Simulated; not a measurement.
# How much energy warms a nanoscale cell?

Candidates compared on computed values. The energy that a pulse needs to warm a small volume, and the thermal time constant, scale with heat capacity per volume.

The reference row is MgO. A cube of 10 nm edge is warmed by 100 K from 300 K, with the heat capacity held at its 300 K value. All rows have a gap.

Levels of theory: C_V, highest phonon, zero-point energy, vibrational entropy: PBEsol, harmonic phonons over the whole zone; volume per atom: PBEsol, relaxed cell.

Model: share of the Dulong–Petit value = C_V/24.94; C per volume = C_V/(0.6022 V); energy = C per volume × edge³ × ΔT, with 1 nm³ = 10⁻²¹ cm³.

```
crystal                     C_V at 300 K (J/(K·mol of atoms))  V (Å³/atom)  highest phonon (cm⁻¹)  zero-point energy (meV/atom)  vibrational entropy at 300 K (J/(K·mol of atoms))  share of 3R (%)  C per volume (J/(K·cm³))  energy (fJ)
--------------------------  ---------------------------------  -----------  ---------------------  ----------------------------  -------------------------------------------------  ---------------  ------------------------  -----------
MgS (rock salt)                                          22.5        17.39                    397                            42                                               25.6               90                     2.149         0.21
MgO (rock salt), reference                               18.7         9.36                    692                            72                                               14.1               75                     3.318         0.33
NaCl (rock salt)                                         23.9        21.97                    255                            26                                               36.3               96                     1.806         0.18
MgSe (zinc blende)                                       23.0        26.16                    333                            35                                               33.4               92                     1.460         0.15
YN (rock salt)                                           20.9        14.31                    594                            54                                               21.5               84                     2.425         0.24
```

Started from generated or typed cells, with no claim that the phase is known: MgSe (zinc blende). Runs started from generated or typed cells of the structure named: MgS; MgO; NaCl; YN. Spin–orbit coupling is left out unless named. YN's phonons were run without LO–TO splitting, unlike the other rows', so its highest phonon, zero-point energy and entropy are rougher.

For YN, step by step:

1. share of 3R: 100 × 20.9/24.94 = 84 %
2. heat capacity per volume: 20.9/(0.6022 × 14.31) = 2.425 J/(K·cm³)
3. energy: 2.425 × 10³ × 100 × 10⁻⁶ = 0.24 fJ

In order of heat capacity per volume, lowest first: MgSe (zinc blende) (1.460 ± 0.055), NaCl (1.806 ± 0.068), MgS (2.149 ± 0.080), YN (2.425 ± 0.091), MgO (3.318 ± 0.12). The ± follows from allowances picked for this note (C_V 2 %, volume per atom 1 %, 3 % for the model), carried to first order and added in quadrature; ≈ joins neighbours closer than their two ± added in quadrature. On this figure 4 of 4 candidates do clearly better than the reference.

Constant-volume harmonic values; C_P is higher, by little in stiff crystals and by several percent in soft ones. Where several phases of a formula are at hand, those over 0.1 eV/atom above the lowest were not drawn (by r²SCAN where it compared them, else by the largest value; a layered or molecular lowest phase counts only with a dispersion term); other phases could lie lower still. The rows are a sample and no shortlist: familiar crystals first, some related and some not, whatever their agreement with measurement; tables with many equal figures were not kept. Limits of the draw: crystals with a gap; no unfamiliar magnets, and cubic perovskites only if shown or known to be stable. As a rule kept out of such tables: 4f compounds, open-shell compounds run without a Hubbard term, cells found unstable in the tests at hand, cells close to a higher symmetry, and runs set to a pressure or over 12 % in volume from the crystal's fullest run.
